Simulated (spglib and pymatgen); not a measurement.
Space group P4/mmm (No. 123); a = b = 3.647 Å, c = 6.273 Å, α = β = γ = 90.00°

```
atom  site  symmetry       x       y       z
----  ----  --------  ------  ------  ------
Rb      1a     4/mmm  0.0000  0.0000  0.0000
Al      1d     4/mmm  0.5000  0.5000  0.5000
F       2h       4mm  0.5000  0.5000  0.2184
F       2e      mmm.  0.0000  0.5000  0.5000
```

**Question.** Generate every atomic position in the conventional cell.

**Answer.** 6 atoms, in fractional coordinates:

```json
[
 {"atom": "Rb", "x": "0.0000", "y": "0.0000", "z": "0.0000"},
 {"atom": "Al", "x": "0.5000", "y": "0.5000", "z": "0.5000"},
 {"atom": "F", "x": "0.5000", "y": "0.5000", "z": "0.2184"},
 {"atom": "F", "x": "0.5000", "y": "0.5000", "z": "0.7816"},
 {"atom": "F", "x": "0.0000", "y": "0.5000", "z": "0.5000"},
 {"atom": "F", "x": "0.5000", "y": "0.0000", "z": "0.5000"}
]
```

Coordinates from mp-5479 of the Materials Project (computed, not measured). Worked out with spglib and pymatgen to 0.01 Å.
